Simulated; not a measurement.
Input:

Input:
```yaml
crystal:
  lattice:
    - [3.0579505458, 0.0, 0.0]
    - [0.0, 3.0579505458, 0.0]
    - [0.0, 0.0, 3.4178895544]
  atoms:
    - { symbol: Nb, position: [0.0, 0.0, 0.0] }
    - { symbol: Ru, position: [0.5, 0.5, 0.5] }
kpoints:
  mp_grid: { grid: [13, 13, 12] }
hamiltonian:
  xc: pbe
  pseudopotentials: { kind: paw }
scf:
  occupations: { method: fermi_dirac, width: 0.1 }
phonons:
  method: dfpt
  response_accuracy: low
  eigenvectors: true
  rigid_motions: translations
```

Output (shortened):

```
zone centre: on kpoints.mp_grid the ground state, and the responses unless they are solved on pairs of k-points, stand on 343 of the mesh's 2028 k-points, …
Pseudopotentials: kind: paw
Pseudopotential: Nb, paw, valence charge 13
Pseudopotential: Ru, paw, valence charge 16
Functional definition: PBE
Crystal: 2 atoms, lattice volume = 31.961 Å³
Basis set: ecut = 420 eV, 643 PW (Γ), exchange–correlation on 48×48×48 points (8 copies of the dense FFT grid, shifted against one another)
Bands: 19, of which v1, the nominal top of the filled ones, is band 15 counted from 1 (14 counted from 0)
Symmetry: 16 space group operations
k-points: 343 of 2028 (irreducible under 8 space group operations)
Initial wavefunctions: pseudopotential atomic-orbital guess
Eigensolver: davidson
Functional: x = pbe(κ = 0.804, μ = 0.2195149727645171), c = pbe(β = 0.06672455060314922)
SCF iter   1: F=—  HF=-10431.394104 eV  |F-HF|=—  |Δ(HF+E_count)|=         —  Δρ=5.56e-3  dr2=1.54e-2  ethr=1.77e-3  ⟨swp⟩=5.0  Hψ=26279  notcnv=0
all-band conjugate gradients solve this SCF's bands
preconditioner: auto → none
SCF iter   2: F=—  HF=-10431.394758 eV  |F-HF|=—  |Δ(HF+E_count)|=   6.54e-4  Δρ=4.05e-3  dr2=9.34e-3  ethr=5.30e-5  ⟨swp⟩=1.9  Hψ=10000  notcnv=0
SCF iter   3: F=—  HF=-10431.393956 eV  |F-HF|=—  |Δ(HF+E_count)|=   8.02e-4  Δρ=6.90e-4  dr2=1.21e-4  ethr=3.22e-5  ⟨swp⟩=1.1  Hψ=6547  notcnv=0
SCF iter   4: F=—  HF=-10431.393970 eV  |F-HF|=—  |Δ(HF+E_count)|=   1.34e-5  Δρ=1.45e-4  dr2=2.71e-6  ethr=4.19e-7  ⟨swp⟩=2.3  Hψ=10076  notcnv=0
SCF iter   5: F=—  HF=-10431.393971 eV  |F-HF|=—  |Δ(HF+E_count)|=   1.02e-6  Δρ=3.57e-5  dr2=3.38e-7  ethr=9.36e-9  ⟨swp⟩=2.0  Hψ=11378  notcnv=0
SCF iter   6: F=—  HF=-10431.393971 eV  |F-HF|=—  |Δ(HF+E_count)|=   1.03e-7  Δρ=4.53e-6  dr2=2.70e-9  ethr=1.17e-9  ⟨swp⟩=2.7  Hψ=11650  notcnv=0
SCF iter   7: F=—  HF=-10431.393971 eV  |F-HF|=—  |Δ(HF+E_count)|=  5.64e-10  Δρ=1.12e-6  dr2=1.32e-10  ethr=9.31e-12  ⟨swp⟩=2.4  Hψ=11575  notcnv=0
SCF iter   8: F=-10431.393971 eV  HF=-10431.393971 eV  |F-HF|=0.00e0  |Δ(HF+E_count)|=  6.55e-11  Δρ=1.67e-7  dr2=4.11e-12  ethr=1.00e-12  ⟨swp⟩=5.0  Hψ=28607  notcnv=0
SCF 1 converged in 8 iterations: F = -10431.393971 eV  dr2 = 4.11e-12
DFPT response loops at Γ: preconditioner auto → Kerker (q_TF=auto, 2.684 Å⁻¹) (partly filled bands, converged f_vac=0.000) …
SCF converged after 8 iterations
Free energy (F): -10431.393971 eV
Harris-Foulkes:  -10431.393971 eV  (|F-HF|=0.00e0)
Internal energy: -10431.316959 eV  (E = F + TS)
E sigma→0 (E₀):  -10431.355465 eV
Entropy (-TS):   -0.077012 eV (-38.506 meV/atom)
Fermi energy:    20.492718 eV
--- Per-component energies (eV) ---
  E_band       = -146.053584
  E_kinetic    = 909.279209
  E_local      = -2084.932928  (includes V_loc(G=0)·N_el)
  E_nonlocal   = 462.007460
  E_hartree    = 674.788459
  E_xc         = -366.391307
  E_vxc        = -452.516221  (∫ρ·V_xc dr)
  E_paw        = -6534.090379  (= ΣΔE_a)
  E_vpaw       = -329.467828  (= ΣTr[D̂ρ^β])
  E_aug_tail   = -0.000165  (compensation charges beyond the density's cutoff)
  E_ewald      = -3491.977308
  E_smearing   = -0.077012  (= −TS)
  E_closure    = 0.000000  (closes the sum)
  Σ components = -10431.393971   (vs F -10431.393971, Δ=0.00e0)
  [band-id]    e_kinetic+e_local+e_nonlocal+2·e_hartree+e_vxc+e_vpaw+e_augmentation_tail = -146.053554   (vs E_band -146.053584, Δ=3.03e-5)
--- Band table (eV; the first three rows and the last of 343) ---
  k-point 0: bands = ["-52.3046", "-34.8687", "-22.3107", "-22.2493", "-22.2493", "-10.8348", "-10.6692", "-10.6692", "13.1888", "14.9587", "15.1816", "18.2696", "18.2696", "19.1541", "20.7877", "22.0843", "24.0583", "24.2274", "24.2274"]
  k-point 1: bands = ["-52.3044", "-34.8683", "-22.3124", "-22.2487", "-22.2487", "-10.8498", "-10.6698", "-10.6698", "13.3167", "15.0511", "15.2441", "18.2930", "18.2930", "19.1899", "20.6422", "22.0688", "23.9356", "23.9356", "23.9870"]
  k-point 2: bands = ["-52.3039", "-34.8673", "-22.3169", "-22.2473", "-22.2473", "-10.8907", "-10.6713", "-10.6713", "13.6880", "15.3115", "15.4295", "18.3647", "18.3647", "19.2923", "20.2392", "22.0024", "23.2549", "23.2549", "23.7890"]
  k-point 342: bands = ["-52.2796", "-34.7629", "-22.3797", "-22.3793", "-22.3190", "-11.1288", "-11.1276", "-10.9414", "16.9803", "17.2184", "17.4451", "17.6683", "18.0199", "18.0476", "20.2382", "20.9847", "23.4968", "24.4754", "28.1941"]
  band table: 19 of 19 bands, residual norms ≤ 1.0e-3 eV
--- Phonons (Γ-DFPT): 4 representative perturbations + reference, on 343 of 2028 k-points (Σ response iterations 10) ---
  k mesh reduced under 8 symmetry operations, with k and −k counted as one. Each operation leaves every solved displacement unchanged or reverses it
  ASR residual: 1.452e-3 → 0.000e0 eV/Å²; symmetrization residual: 2.028e-4 eV/Å²
  ASR residual per site (eV/Å²): 1.45e-3 1.31e-3
  Γ frequencies (cm⁻¹): 0.00 0.00 0.00 129.30 148.31 148.31
  non-analytic LO–TO correction: not included (Born effective charges unavailable; polar crystals: no LO–TO splitting at Γ)
```

Cost: roughly 90 core-seconds on shared cores.

Space group P4/mmm (L1₀ or tetragonal B2). The first step of the workflow began from a Materials Project structure, measured or hypothetical; the Crystallography Open Database files this formula in space group No. 123, but the cells were not matched. Its standing as an ambient phase is unchecked. Symmetry was held in the PBE relaxation; of distortions, only those at the zone centre were tested. The run is not spin-polarised. As this level gives no gap, phonon frequencies hold no LO–TO term and depend on the k-mesh and smearing (Fermi–Dirac, 0.1 eV here). Axis ratios of metals converge slowly with the k-mesh, so a and c are less sure than the volume. Scalar-relativistic: spin–orbit coupling is off unless named, which matters more the heavier the elements.

Potentials: the later of the program's two PAW sets.

The program is a plane-wave DFT code.
